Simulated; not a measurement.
BN:
```yaml
crystal:
  lattice:
    - [0.00000, 1.80485, 1.80485]
    - [1.80485, 0.00000, 1.80485]
    - [1.80485, 1.80485, 0.00000]
  atoms:
    - { symbol: N, position: [0.75000, 0.75000, 0.75000] }
    - { symbol: B, position: [0.00000, 0.00000, 0.00000] }
```

Relaxed with r²SCAN.

Q: Give charges and volumes of the independent atoms from Bader basins, r²SCAN in a plane-wave PAW code.

A: 

```json
[
 {"atom": "N1", "Bader charge (e)": "-2.26", "Bader volume (Å³)": "10.3"},
 {"atom": "B2", "Bader charge (e)": "+2.26", "Bader volume (Å³)": "1.5"}
]
```

Space group F-43m (zinc blende). The cell was relaxed with r²SCAN under the symmetry of its start.

Potentials: the later of the program's two PAW sets.
